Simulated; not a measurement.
SiO₂:
```cif
data_O16Si8
_chemical_formula_sum 'Si8 O16'
_space_group_name_H-M_alt 'Fd-3m :1'
_space_group_IT_number 227
_space_group_name_Hall 'F 4d 2 3 -1d'
_cell_length_a 7.40127
_cell_length_b 7.40127
_cell_length_c 7.40127
_cell_angle_alpha 90.000
_cell_angle_beta 90.000
_cell_angle_gamma 90.000
loop_
_atom_site_label
_atom_site_type_symbol
_atom_site_symmetry_multiplicity
_atom_site_Wyckoff_symbol
_atom_site_fract_x
_atom_site_fract_y
_atom_site_fract_z
_atom_site_occupancy
Si1 Si 8 a 0.00000 0.00000 0.00000 1
O1 O 16 c 0.12500 0.12500 0.12500 1
```
(The calculation used a cell of 6 atoms; values per cell refer to that cell.)

Relaxed with r²SCAN. DFT-r²SCAN with PAW potentials gives a gap of 6.05 eV.

Problem. What gap does HSE06 give on the same cell (PAW)?

Solution. 7.16 eV, 1.11 eV more. The hybrid was solved on a coarser mesh and at special points; its gap is the smallest among all of these.

| k | v1 r²SCAN | c1 r²SCAN | v1 HSE06 | c1 HSE06 |
|---|---|---|---|---|
| Γ | -0.01 | 6.05 | -0.01 | 7.16 |
| X | -0.67 | 8.96 | [?] | [?] |
| L | 0.00 | 8.49 | [?] | [?] |
| W | -0.81 | 9.27 | [?] | [?] |
| K | -0.50 | 9.13 | [?] | [?] |

Problem. Top valence (v1) and lowest conduction level (c1) in eV from each method's valence maximum (which need not be a listed point): supply the withheld HSE06 values.

Solution. 
- K, v1 HSE06: -0.52
- K, c1 HSE06: 10.28
- W, v1 HSE06: -0.85
- W, c1 HSE06: 10.41
- X, v1 HSE06: -0.69
- X, c1 HSE06: 10.09
- L, v1 HSE06: 0.00
- L, c1 HSE06: 9.60

Cost on shared cores: the r²SCAN run (SCF on a 7×7×7 mesh, then bands and DOS) very roughly 30 core-seconds, the HSE06 run (SCF on 4×4×4, then a few points) about 90 core-seconds (a rough figure); the tasks are unlike.

This is a known high-temperature phase of the composition, computed here at zero pressure and temperature. Symmetry was held in the r²SCAN relaxation. At this level the phase is dynamically unstable (imaginary phonons).

Potentials: the later of the program's two PAW sets.
